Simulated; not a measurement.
## Sn3Mo2 and its competing phases

Computed with an electronic-structure code, DFT PBE, scalar-relativistic, plane waves, PAW. All cells share a 420 eV cutoff and Γ-centred k meshes spaced at most about 0.3 Å⁻¹ (about 0.25 or finer for metals, 2π included). Spin is collinear.

Formation energies are uncorrected and refer to the elements' standard structures at the same level. The references include grey tin.

All energies are static (0 K, no zero-point motion). Another magnetic order may lie lower.

The competitors are the elements and 1 reference phase of this chemical system (from databases or known types: SnMo3), relaxed at the same level; other known phases may be missing.

The candidate was reached from: Cu3Te2 type (P4mm).

```xyz
5
Lattice="4.0126 0.0000 0.0000 0.0000 4.0126 0.0000 0.0000 0.0000 7.6123" Properties=species:S:1:pos:R:3 pbc="T T T"
Sn    2.0063    0.0000    7.3918
Sn    0.0000    2.0063    7.3918
Sn    0.0000    0.0000    2.7697
Mo    2.0063    2.0063    1.8733
Mo    0.0000    0.0000    5.4656
```

Q: Is it stable, and against what?

A: Not stable. Its formation energy is 0.885 eV/atom. The lowest competing mixture at this composition is this:

| phase | space group | source | share of atoms | ΔE_f (eV/atom) |
| --- | --- | --- | --- | --- |
| Sn | - | element | 0.6000 | 0.000 |
| Mo | - | element | 0.4000 | 0.000 |

The mixture lies at 0.000 eV/atom, and the candidate lies 0.89 eV/atom above it. The candidate matches no cell in the subsets of the Crystallography Open Database and the Materials Project at hand. A phase this far over the hull is unlikely to be made. It carries parallel moments up to 1.1 μB.
